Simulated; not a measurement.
Here is the system:

ZnSnP2:
```
ZnSnP2
1.0
   -2.83456     2.83456     5.67259
    2.83456    -2.83456     5.67259
    2.83456     2.83456    -5.67259
Zn Sn P
2 2 4
Direct
  0.75000   0.25000   0.50000
  0.00000   0.00000   0.00000
  0.25000   0.75000   0.50000
  0.50000   0.50000   0.00000
  0.37500   0.35736   0.48236
  0.64264   0.12500   0.01764
  0.87500   0.89264   0.51764
  0.10736   0.62500   0.98236
```

This is the HSE06-relaxed structure.

All from the unnamed program at the HSE06 level (PAW), unless another level is named. Give the gap with spin–orbit coupling.

1.65 eV (at the special points and the edges found without it).

Next, the band gap?

1.68 eV (direct).

Predict the valence-band maximum.

at Γ.

Space group I-42d (chalcopyrite). The HSE06 relaxation kept the symmetry of its start. The hybrid was solved on a coarse mesh, the path and, where they were found, the r²SCAN edge points; its band edges are the extreme levels among these. Scalar-relativistic: spin–orbit coupling is off unless named, which matters more the heavier the elements.

Potentials: the later of the program's two PAW sets.
